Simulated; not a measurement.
ThPb: relaxation of cell and atoms

Level of theory: DFT, PBE, PAW with the program's default frozen-core files, scalar-relativistic.

Command: `dft run input.yaml --threads 1 --pin off --max-ram 3072MiB --backend cpu --events-out ev --progress --plain --runs-dir out` The run took about 100 s on 1 thread of a shared machine.

```yaml
crystal:
  lattice:
    - [-2.3315522033, 2.3315522033, 5.7906625458]
    - [2.3315522033, -2.3315522033, 5.7906625458]
    - [2.3315522033, 2.3315522033, -5.7906625458]
  atoms:
    - { symbol: Th, position: [0.0, 0.0, 0.0] }
    - { symbol: Th, position: [0.75, 0.25, 0.5] }
    - { symbol: Pb, position: [0.5, 0.5, 0.0] }
    - { symbol: Pb, position: [0.25, 0.75, 0.5] }
kpoints:
  mp_grid: { grid: [10, 10, 10] }
scf:
  occupations: { method: fermi_dirac, width: 0.05 }
hamiltonian:
  xc: pbe
  pseudopotentials: { kind: paw }
output:
  forces: true
  stress: true
  efg: { contact_densities: true }
relax:
  f_tol: 0.005
  max_steps: 80
  cell: {}
```

No spin–orbit coupling, which matters for the heavy atoms here.

The cell comes from COD entry 2310898, which wasn't checked; take it as a given geometry. The listed cell was then made from it by scaling, straining or moving an atom.

The cutoff is 420 eV; energies and pressures of the walk include the program's estimate of the Pulay term.

Each frame lists the cell vectors (Å), then Cartesian positions (Å); symmetry keeps all forces zero. Free energies count from the first step, -50281.0776 eV.

The walk took 5 evaluations in all; steps that aren't listed are left out.

Step 1: E = 0.0 meV, P = -0.26 GPa

```
cell -2.3316 2.3316 5.7907 2.3316 -2.3316 5.7907 2.3316 2.3316 -5.7907
Th    0.0000    0.0000    0.0000
Th    0.0000    2.3316    2.8953
Pb    0.0000    0.0000    5.7907
Pb    2.3316    0.0000    2.8953
```

Step 2:

```
cell -2.3652 2.3652 5.5959 2.3652 -2.3652 5.5959 2.3652 2.3652 -5.5959
Th    0.0000    0.0000    0.0000
Th    0.0000    2.3652    2.7980
Pb    0.0000    0.0000    5.5959
Pb    2.3652    0.0000    2.7980
```

Step 3: E = -45.0 meV, P = 0.38 GPa

```
cell -2.3534 2.3534 5.5427 2.3534 -2.3534 5.5427 2.3534 2.3534 -5.5427
Th    0.0000    0.0000    0.0000
Th    0.0000    2.3534    2.7714
Pb    0.0000    0.0000    5.5427
Pb    2.3534    0.0000    2.7714
```

Q: Give the energy, pressure of step 2.

A: E = -41.7 meV, P = -0.81 GPa
```
Th    0.0000    0.0000    0.0000
Th    0.0000    2.3652    2.7980
Pb    0.0000    0.0000    5.5959
Pb    2.3652    0.0000    2.7980
```

Q: How does the relaxation end?

A: It converges, with a = 4.712 Å, b = 4.712 Å, c = 11.132 Å, α = 90.00°, β = 90.00°, γ = 90.00° (conventional cell, space group I4_1/amd). The last solve (on a basis chosen afresh for the final cell, so its energy is not quite comparable) gives E = -45.7 meV, P = -0.01 GPa:
```
cell -2.3562 2.3562 5.5658 2.3562 -2.3562 5.5658 2.3562 2.3562 -5.5658
Th    0.0000    0.0000    0.0000
Th    0.0000    2.3562    2.7829
Pb    0.0000    0.0000    5.5658
Pb    2.3562    0.0000    2.7829
```
